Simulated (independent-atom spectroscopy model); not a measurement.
Calculated for a thin film: kinematic factor at the mean atomic weight, Rutherford cross section in the laboratory frame with L'Ecuyer screening, area = atoms × cross section. Energy loss, isotope splitting and nuclear resonances are left out, resolution is ideal, and atoms about as light as the ion give no peak. Conditions: 1 MeV ⁴He ions, scattering angle 160°.

**Question.** Which composition gives this spectrum?

```
energy (keV)  relative intensity
         871                35.7
         898                55.5
         927               100.0
```

In this model the signal per atom, relative to the largest, is 0.357 for the peak at 871, 0.555 for the peak at 898, 1.00 for the peak at 927.

A. Nd₂Tl₂Cd
B. Nd₂TlCd
C. NdTlCd
D. Nd₂Tl₂Cd₃

**Answer.** C. Assignments: 871 Cd, 898 Nd, 927 Tl. Intensity over signal per atom gives Cd 35.7/0.357 ≈ 100, Nd 55.5/0.555 ≈ 100, Tl 100.0/1.00 ≈ 100, in the ratio 1 : 1 : 1.
